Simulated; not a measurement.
A run. Input:

Input:
```yaml
crystal:
  lattice:
    - [5.6333521061, 0.0, 0.0]
    - [0.0, 5.6333521061, 0.0]
    - [0.0, 0.0, 5.6333521061]
  atoms:
    - { symbol: Ru, position: [0.0, 0.5, 0.5] }
    - { symbol: Ru, position: [0.5, 0.5, 0.0] }
    - { symbol: Ru, position: [0.5, 0.0, 0.5] }
    - { symbol: Ru, position: [0.0, 0.0, 0.0] }
    - { symbol: S, position: [0.3879412374, 0.1120587626, 0.8879412374] }
    - { symbol: S, position: [0.6120587626, 0.8879412374, 0.1120587626] }
    - { symbol: S, position: [0.1120587626, 0.8879412374, 0.3879412374] }
    - { symbol: S, position: [0.8879412374, 0.1120587626, 0.6120587626] }
    - { symbol: S, position: [0.8879412374, 0.3879412374, 0.1120587626] }
    - { symbol: S, position: [0.1120587626, 0.6120587626, 0.8879412374] }
    - { symbol: S, position: [0.6120587626, 0.6120587626, 0.6120587626] }
    - { symbol: S, position: [0.3879412374, 0.3879412374, 0.3879412374] }
kpoints:
  mp_grid: { grid: [5, 5, 5] }
  band_path:
    path:
      - [[0.0, 0.0, 0.0], [0.0, 0.5, 0.0], [0.5, 0.5, 0.0], [0.0, 0.0, 0.0], [0.5, 0.5, 0.5], [0.0, 0.5, 0.0]]  # Γ-X-M-Γ-R-X
      - [[0.5, 0.5, 0.5], [0.5, 0.5, 0.0], [0.5, 0.0, 0.0]]  # R-M-X_1
      - [VBM, CBM]
    npoints: 16
hamiltonian:
  xc: r2scan
  pseudopotentials: { paw: { folder: ./paw }, kind: paw }
scf:
  n_extra_bands: 24
  convergence: { dr2_threshold: 0.0000000001 }
  occupations: { method: fixed }
checkpoint: { write: static.run }
output:
  forces: true
  stress: true
  eigenvalues: true
  cutoff_correction: 700 eV
  dos:
    e_range: [-15.0, 12.0]
    de: 0.05
    nscf_kmesh: { grid: [8, 8, 8] }
    projected: { site_lists: { cell: [Ru, S] } }
```

Output (shortened):

```
Pseudopotential: Ru, paw, valence charge 16
Pseudopotential: S, paw, valence charge 6
Functional definition: r2SCAN
Crystal: 12 atoms, lattice volume = 178.772 Å³
Basis set: ecut = 500 eV, 4553 PW (Γ), exchange–correlation on 180×180×180 points (64 copies of the dense FFT grid, shifted against one another)
Bands: 80, of which v1, the nominal top of the filled ones, is band 56 counted from 1 (55 counted from 0)
Symmetry: 24 space group operations
Space group: Pa-3 (ITA 205), of the structure as read, at distance tolerance 5.6e-5 Å
k-points: 11 of 125
iter 1 solved again at ethr=3.09e-3 eV; its pass at ethr=3.10e-3 eV (dr2=3.46e0 eV) is discarded
SCF iter   1: F=—  HF=-30817.478132 eV  |F-HF|=—  |Δ(HF+E_count)|=         —  Δρ=6.84e-2  dr2=3.47e0  dr2_τ=3.13e-1  ethr=3.09e-3  ⟨swp⟩=1.0  Hψ=4213  notcnv=0  defer=191
preconditioner: auto → Resta (q_TF=auto, 2.524 Å⁻¹)
SCF iter   2: F=—  HF=-30817.826249 eV  |F-HF|=—  |Δ(HF+E_count)|=   3.48e-1  Δρ=4.03e-2  dr2=1.25e0  dr2_τ=4.80e-2  ethr=3.09e-3  ⟨swp⟩=2.0  Hψ=731  notcnv=0  defer=225
SCF iter   3: F=—  HF=-30817.925515 eV  |F-HF|=—  |Δ(HF+E_count)|=   9.93e-2  Δρ=4.80e-3  dr2=4.66e-2  dr2_τ=7.26e-3  ethr=1.12e-3  ⟨swp⟩=2.7  Hψ=1280  notcnv=0  defer=225
SCF iter   4: F=—  HF=-30817.927185 eV  |F-HF|=—  |Δ(HF+E_count)|=   1.67e-3  Δρ=2.50e-3  dr2=1.44e-2  dr2_τ=1.71e-3  ethr=4.16e-5  ⟨swp⟩=2.0  Hψ=1257  notcnv=0  defer=238
SCF iter   5: F=—  HF=-30817.927168 eV  |F-HF|=—  |Δ(HF+E_count)|=   1.68e-5  Δρ=8.59e-4  dr2=1.39e-3  dr2_τ=6.45e-5  ethr=1.29e-5  ⟨swp⟩=2.0  Hψ=1013  notcnv=0  defer=240
SCF iter   6: F=—  HF=-30817.927595 eV  |F-HF|=—  |Δ(HF+E_count)|=   4.28e-4  Δρ=2.75e-4  dr2=1.34e-4  dr2_τ=4.08e-6  ethr=1.24e-6  ⟨swp⟩=2.0  Hψ=1055  notcnv=0  defer=220
SCF iter   7: F=—  HF=-30817.927647 eV  |F-HF|=—  |Δ(HF+E_count)|=   5.15e-5  Δρ=4.92e-5  dr2=4.33e-6  dr2_τ=2.43e-7  ethr=1.20e-7  ⟨swp⟩=2.0  Hψ=1093  notcnv=0  defer=187
SCF iter   8: F=—  HF=-30817.927531 eV  |F-HF|=—  |Δ(HF+E_count)|=   1.16e-4  Δρ=9.26e-6  dr2=1.36e-7  dr2_τ=8.35e-9  ethr=3.86e-9  ⟨swp⟩=2.0  Hψ=1126  notcnv=0  defer=187
SCF iter  10: F=-30817.927531 eV  HF=-30817.927531 eV  |F-HF|=1.82e-11  |Δ(HF+E_count)|=   1.47e-9  Δρ=1.63e-7  dr2=3.26e-11  dr2_τ=6.19e-12  ethr=1.00e-12  ⟨swp⟩=15.5  Hψ=6628  notcnv=0
SCF 1 converged in 10 iterations: F = -30817.927531 eV  dr2 = 3.26e-11
NSCF: frozen V_eff on 24 k-points
NSCF: frozen V_eff on 24 k-points
NSCF: frozen V_eff on 24 k-points
NSCF: frozen V_eff on 24 k-points
NSCF: frozen V_eff on 21 k-points
NSCF: frozen V_eff on 4 k-points
NSCF: frozen V_eff on 24 k-points
NSCF: frozen V_eff on 7 k-points
NSCF: frozen V_eff on 11 k-points
NSCF: frozen V_eff on 14 k-points
NSCF: frozen V_eff on 6 k-points
NSCF: frozen V_eff on 11 k-points
NSCF: frozen V_eff on 3 k-points
NSCF: frozen V_eff on 11 k-points
NSCF: frozen V_eff on 131 k-points
NSCF: frozen V_eff on 45 k-points
SCF converged after 10 iterations
Free energy (F): -30817.927531 eV
Harris-Foulkes:  -30817.927531 eV  (|F-HF|=1.82e-11)
Internal energy: -30817.927531 eV  (E = F + TS)
E sigma→0 (E₀):  -30817.927531 eV
Estimated correction to a cutoff of 700 eV: -0.009818 eV
Fermi energy:    12.937189 eV
--- Per-component energies (eV) ---
  E_band       = -601.748356
  E_kinetic    = 2706.811992
  E_local      = -8279.578233  (includes V_loc(G=0)·N_el)
  E_nonlocal   = 1927.297370
  E_hartree    = 2943.581290
  E_xc         = -1333.265318
  E_vxc        = -1680.139992  (∫ρ·V_xc dr)
  E_paw        = -19020.421519  (= ΣΔE_a)
  E_vpaw       = -1266.085761  (= ΣTr[D̂ρ^β])
  E_aug_tail   = 0.002389  (compensation charges beyond the density's cutoff)
  E_vtau       = 102.781242  (kinetic-family band-sum trace: ∫τ·v_τ [+ j·A + Jᵃ·Aᵃ] dr)
  E_ewald      = -9760.233560
  E_core_change = -2.121943  (= ΣΔE_core)
  E_smearing   =  0.000000  (= −TS)
  E_closure    = 0.000000  (closes the sum)
  Σ components = -30817.927531   (vs F -30817.927531, Δ=0.00e0)
  [band-id]    e_kinetic+e_local+e_nonlocal+2·e_hartree+e_vxc+e_vpaw+e_augmentation_tail+e_vtau = -601.748413   (vs E_band -601.748356, Δ=-5.66e-5)
--- Forces (eV/Å), atoms counted from 1 ---
  atom   1  Ru     0.00000000     0.00000000     0.00000000
  atom   2  Ru     0.00000000     0.00000000     0.00000000
  atom   3  Ru     0.00000000     0.00000000     0.00000000
  atom   4  Ru     0.00000000     0.00000000     0.00000000
  atom   5  S     -0.00014181     0.00014181    -0.00014181
  atom   6  S      0.00014181    -0.00014181     0.00014181
  atom   7  S      0.00014181    -0.00014181    -0.00014181
  atom   8  S     -0.00014181     0.00014181     0.00014181
  atom   9  S     -0.00014181    -0.00014181     0.00014181
  atom  10  S      0.00014181     0.00014181    -0.00014181
  atom  11  S      0.00014181     0.00014181     0.00014181
  atom  12  S     -0.00014181    -0.00014181    -0.00014181
  max |Σ_I F_I| component: 1.27e-17 eV/Å
--- Stress (GPa, compression-positive) ---
       -0.009092       0.000000       0.000000
        0.000000      -0.009092       0.000000
        0.000000       0.000000      -0.009092
  P = ⅓ Tr σ = -0.0091 GPa (-0.091 kbar)
--- Band table (eV; the first three rows and the last of 11) ---
  k-point 0: bands = ["-60.8828", "-60.8817", "-60.8817", "-60.8817", "-30.2354", "-30.2354", "-30.2354", "-30.2249", "-30.2249", "-30.2216", "-30.2216", "-30.2216", "-30.0263", "-30.0224", "-30.0224", "-30.0224", "-3.8810", "-2.3932", "-2.3932", "-2.3932", …
  k-point 1: bands = ["-60.8827", "-60.8818", "-60.8817", "-60.8817", "-30.2345", "-30.2344", "-30.2344", "-30.2259", "-30.2246", "-30.2226", "-30.2226", "-30.2220", "-30.0260", "-30.0228", "-30.0225", "-30.0225", "-3.7444", "-2.5261", "-2.3416", "-2.3385", …
  k-point 2: bands = ["-60.8824", "-60.8821", "-60.8817", "-60.8817", "-30.2324", "-30.2323", "-30.2318", "-30.2286", "-30.2246", "-30.2246", "-30.2238", "-30.2228", "-30.0251", "-30.0239", "-30.0227", "-30.0227", "-3.3748", "-2.9013", "-2.2499", "-2.2463", …
  k-point 10: bands = ["-60.8821", "-60.8820", "-60.8820", "-60.8820", "-30.2349", "-30.2341", "-30.2341", "-30.2335", "-30.2219", "-30.2219", "-30.2210", "-30.2210", "-30.0237", "-30.0234", "-30.0233", "-30.0233", "-2.5814", "-2.3723", "-2.3658", "-2.3658", …
```

Cost: about 4 core-minutes (a rough figure) on shared cores.

The r²SCAN relaxation kept the symmetry of its start. The run is not spin-polarised. Scalar-relativistic: spin–orbit coupling is off unless named, which matters more the heavier the elements.

Potentials: the earlier of the program's two PAW sets. The files were generated under PBE; for other functionals the program regenerates the frozen cores, and for LDA and PBEsol the local potential too.

The program is a plane-wave DFT code.
